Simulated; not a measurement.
An input:

Input:
```yaml
crystal:
  lattice:
    - [4.2045694757, 0.0, 0.0]
    - [0.0, 4.2045694757, 0.0]
    - [0.0, 0.0, 5.3762095275]
  atoms:
    - { symbol: N, position: [0.091916075, 0.091916075, 0.0] }
    - { symbol: N, position: [0.591916075, 0.408083925, 0.5] }
    - { symbol: N, position: [0.408083925, 0.591916075, 0.5] }
    - { symbol: N, position: [0.908083925, 0.908083925, 0.0] }
kpoints:
  mp_grid: { grid: [7, 7, 5] }
  band_path:
    path:
      - [[0.0, 0.0, 0.0], [0.0, 0.5, 0.0], [0.5, 0.5, 0.0], [0.0, 0.0, 0.0], [0.0, 0.0, 0.5], [0.0, 0.5, 0.5], [0.5, 0.5, 0.5], [0.0, 0.0, 0.5]]  # Γ-X-M-Γ-Z-R-A-Z
      - [[0.0, 0.5, 0.0], [0.0, 0.5, 0.5]]  # X-R
      - [[0.5, 0.5, 0.0], [0.5, 0.5, 0.5]]  # M-A
      - [VBM, CBM]
    npoints: 12
hamiltonian:
  xc: r2scan
  pseudopotentials: { kind: paw }
scf:
  n_extra_bands: 8
  convergence: { dr2_threshold: 0.0000000001 }
  occupations: { method: fixed }
checkpoint: { write: static.run }
output:
  forces: true
  stress: true
  eigenvalues: true
  cutoff_correction: 700 eV
  dos:
    e_range: [-15.0, 12.0]
    de: 0.05
    nscf_kmesh: { grid: [10, 10, 8] }
    projected: { site_lists: { cell: [N] } }
```

Problem. How many symmetry operations and irreducible k-points will the run report?

Solution. 16 operations, 30 of 245 k-points.

Problem. With a cutoff of 500 eV, how many plane waves at Γ?

Solution. 2411.

It took very roughly 40 core-seconds on shared server cores.

Space group P4_2/mnm. The start of the workflow was typed in or built on a structure type; the Crystallography Open Database copy checked does not list it. It is not the usual solid phase (space group No. 205). Symmetry was held in the r²SCAN relaxation; whether a distortion lowers the energy is not shown. The substance is a gas or liquid at ambient conditions. The volume moved by 19 % from the start of the relaxation. A crystal of weakly bound units computed without a dispersion correction: the cell and the soft elastic constants depend strongly on that.

Potentials: the later of the program's two PAW sets.

The program is a plane-wave DFT code.
